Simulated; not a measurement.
A starting guess for PtS2:

```yaml
crystal:
  lattice:
    - [5.84922, 0.00000, 0.00000]
    - [0.00000, 5.84922, 0.00000]
    - [0.00000, 0.00000, 3.76693]
  atoms:
    - { symbol: Pt, position: [0.00000, 0.00000, 0.00000] }
    - { symbol: Pt, position: [0.50000, 0.50000, 0.50000] }
    - { symbol: S, position: [0.30496, 0.30496, 0.00000] }
    - { symbol: S, position: [0.80496, 0.19504, 0.50000] }
    - { symbol: S, position: [0.19504, 0.80496, 0.50000] }
    - { symbol: S, position: [0.69504, 0.69504, 0.00000] }
```

What pressure and largest force component does plane-wave PAW PBE find here?

-9.6 GPa and 0.35 eV/Å.

Cell and atoms are relaxed under the start's symmetry. What changes?

The volume shrinks by 11.8 % and the energy changes by -100 meV/atom; space group P4_2/mnm. Structure at the end of this first relaxation, on a coarse k-mesh:
```yaml
crystal:
  lattice:
    - [5.45783, 0.00000, 0.00000]
    - [0.00000, 5.45783, 0.00000]
    - [0.00000, 0.00000, 3.81634]
  atoms:
    - { symbol: Pt, position: [0.00000, 0.00000, 0.00000] }
    - { symbol: Pt, position: [0.50000, 0.50000, 0.50000] }
    - { symbol: S, position: [0.30963, 0.30963, 0.00000] }
    - { symbol: S, position: [0.80963, 0.19037, 0.50000] }
    - { symbol: S, position: [0.19037, 0.80963, 0.50000] }
    - { symbol: S, position: [0.69037, 0.69037, 0.00000] }
```

The cell is a constructed one: a structure type filled with these elements; neither database checked (COD, Materials Project) lists it. COD files the formula under space group No. 164, so this cell is another polymorph or a model. Whether it is the stable phase at ambient conditions was not checked. The cell was relaxed with PBE under the symmetry of its start; its stability against distortions is not shown here. The run is not spin-polarised. Spin–orbit coupling is left out wherever it is not named.

Potentials: the later of the program's two PAW sets.
